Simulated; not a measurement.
FSi2:
```xyz
6
Lattice="3.9034 0.0000 0.0000 -1.9517 3.3805 0.0000 0.0000 0.0000 40.0000" Properties=species:S:1:pos:R:3 pbc="T T F"
Si     1.9517     1.1268    18.0732
Si     0.0000     0.0000    18.8181
Si     0.0000     0.0000    21.1819
Si     0.0000     2.2537    21.9268
F      1.9517     1.1268    16.4520
F      0.0000     2.2537    23.5480
```
Free-standing layer in the xy plane with vacuum along z and no interaction between images.

Relaxed with PBE. Special points in fractions of this cell's reciprocal vectors: Γ (0.000, 0.000, 0.000); M (0.500, 0.000, 0.000); K (0.333, 0.333, 0.000).

Question: List the band energies nearest the valence-band maximum at these points for plane-wave PAW PBE.

Answer: In eV from the valence-band maximum; about four levels below and three above (degenerate sets whole), none deeper than 8.9 eV; points with the same levels are listed once.

| k | below | above |
|---|---|---|
| Γ | -0.73 -0.73 0.00 0.00 | 1.43 1.47 3.44 3.44 |
| M | -4.71 -2.10 -1.94 -1.13 | 1.13 1.69 2.31 |
| K | -4.67 -3.15 -3.15 -1.69 | 2.79 2.79 4.52 |

Space group P-3m1 (diamond (111) sheet of 2 bilayers). The layer was typed in or built on a layer type; whether it exists free-standing was not checked. The PBE relaxation kept the symmetry of its start; its stability against distortions is not shown here.

Potentials: the later of the program's two PAW sets.
